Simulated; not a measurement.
## The Ga–As system

These are results of DFT PBE, scalar-relativistic, plane waves, PAW, not measurements. Settings: cutoff 420 eV, Γ-centred meshes spaced at most about 0.3 Å⁻¹, and about 0.25 Å⁻¹ or finer for metals (2π included), Gaussian smearing. No spin polarisation.

The zero of energy is the elements' standard structures at the same level; no fitted shifts are applied.

Temperature and zero-point effects are left out. Kohn–Sham gaps at this level usually fall short of measured ones. In Ga3As2 P-3m1, Ga2As3 R-3m an odd number of electrons in the primitive cell allows no gap without spin; a larger cell or a magnetic state could open one. The reference form of As is held partly by dispersion forces, which this level lacks.

Database cells and invented structures were relaxed alike (other known phases may be missing); the table has the lowest at each composition. The lowest database cells of Ga (-0.001) and As (-0.001) lie slightly below the reference, and the hull starts from those values.

```
 phase    lowest structure                                        reached from  V (Å³/atom)  ΔE_f (eV/atom)  above hull (eV/atom)  gap on mesh (eV)
 Ga3As       Fmm2 (No. 42)  a relaxed cell, shaken at random and relaxed again         20.2          -0.012                 0.165              0.00
 Ga2As       C2/m (No. 12)  a relaxed cell, shaken at random and relaxed again         20.5          -0.028                 0.207              0.00
Ga3As2     P-3m1 (No. 164)                anti-A-type sesquioxide type (P-3m1)         22.1          -0.037                 0.245              0.00
  GaAs     F-43m (No. 216)                          a cell as deposited in COD         23.7          -0.352                 0.000              0.16
Ga2As3      R-3m (No. 166)                             tetradymite type (R-3m)         20.8          -0.026                 0.256              0.00
 GaAs2  P6_3/mmc (No. 194)                      2H molybdenite type (P6_3/mmc)         21.8           0.141                 0.376              0.00
```

On the hull of the phases computed: GaAs.

Ga3As in this cell would release 165 meV/atom by parting into 50.0 % Ga + 50.0 % GaAs (shares of atoms). Ga2As in this cell would release 207 meV/atom by parting into 33.3 % Ga + 66.7 % GaAs (shares of atoms). Ga3As2 in this cell would release 245 meV/atom by parting into 20.0 % Ga + 80.0 % GaAs (shares of atoms). Some types were kept out of the candidates beforehand, so the set may lack a known form.
